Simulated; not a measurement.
NaCl (CsCl type, space group No. 221) at seven volumes, plane-wave PAW PBEsol, scaled uniformly. One row is withheld.

| V (Å³/atom) | P (GPa) | gap on the k-mesh (eV) |
|---|---|---|
| 18.637 | 3.37 | 4.35 |
| 19.251 | 2.05 | 4.22 |
| 19.865 | 0.93 | 4.10 |
| 20.480 | 0.00 | 4.00 |
| 21.094 | -0.79 | 3.90 |
| 21.709 | -1.46 | 3.81 |
| 22.323 | ? | ? |

### Question
Fit the shown pressures and predict the withheld one.

### Answer
P = (3/2)B₀(x^(7/2) − x^(5/2))[1 + (3/4)(B′ − 4)(x − 1)] with x = (V₀/V)^(2/3). Least squares on the six rows gives V₀ = 20.478 Å³/atom, B₀ = 28.7 GPa, B′ = 4.70. At V = 22.323, x = 0.9441 and P = -2.02 GPa. The run itself gave -2.02 GPa.

### Question
Do the same for the gap.

### Answer
A parabola in y = ln(V/V₀) gives E_g = 4.00 + (-3.4)y + (4)y² eV; at y = 0.0863 that is 3.73 eV. The run gave 3.72 eV.

Space group Pm-3m (CsCl type). This is a known high-pressure phase of the composition, computed here at zero pressure and temperature. Symmetry was held in the PBEsol relaxation. At this level the phase is dynamically unstable (imaginary phonons).

Potentials: the earlier of the program's two PAW sets. The files were generated under PBE; for other functionals the program regenerates the frozen cores, and for LDA and PBEsol the local potential too.
